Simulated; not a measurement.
# Equation of state of zirconium, beta-Sn type

The calculation used DFT, BLYP, plane waves (420 eV) with PAW, scalar-relativistic. The PAW files were generated under PBE, with cores re-solved for the functional.

The cell is scaled uniformly from the relaxed one, with fractional coordinates and shape fixed. Energies are extrapolated to zero smearing, pressures are those at the given smearing. Magnetic state: spin not included.

| V (Å³/atom) | E − E₀ (meV/atom) | P (GPa) |
| --- | --- | --- |
| 21.707 | 95.6 | 11.77 |
| 22.693 | 39.1 | 7.09 |
| 23.680 | 8.8 | 3.23 |
| 24.667 | 0.0 | 0.03 |
| 25.653 | 9.2 | -2.63 |
| 26.640 | 33.4 | -4.84 |
| 27.627 | 70.0 | -6.67 |

(1) Fit a third-order Birch-Murnaghan equation.

Results:

(1) V₀ = 24.62 Å³/atom, B₀ = 73 GPa, B₀′ = 3.6.

Run times: 7 timed runs behind this (BLYP equation of state; inputs of 2 atoms) needed 7.4 to 12 s of wall time each (median 8.3 s), on 2 threads of Arm Neoverse V1. The hosts were shared, and the program was a development build.
